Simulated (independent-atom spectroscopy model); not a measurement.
## Angle-resolved photoemission from 1.5 nm C on SiO₂

Simulated: angle-resolved photoelectron peak ratio of a uniform film on a substrate, with effective attenuation lengths from TPP-2M inelastic mean free paths (nominal band gaps) corrected for elastic scattering by the single-scattering albedo, Dirac-Hartree-Slater cross sections, magic-angle geometry in the dipole approximation. Angles are from the surface normal. Film C (1.96 g/cm³) on SiO₂ (2.2 g/cm³), photon energy 1486.7 eV, peaks C 1s (film) and O 1s (substrate).

Attenuation lengths: 2.90 nm for the film peak in the film, 2.39 nm for the substrate peak in the film and 2.59 nm in the substrate.

The ratio is R = R∞·[1 − exp(−d/(L_f cos θ))]/exp(−d/(L_s cos θ)), with L_f and L_s the first two lengths and R∞ = 0.8473 the ratio of the bulk signals, which holds the third.

```tsv
emission angle (°)	film/substrate ratio
0	0.642
10	0.655
20	0.700
30	0.787
40	0.945
45	1.07
50	1.25
55	1.51
```
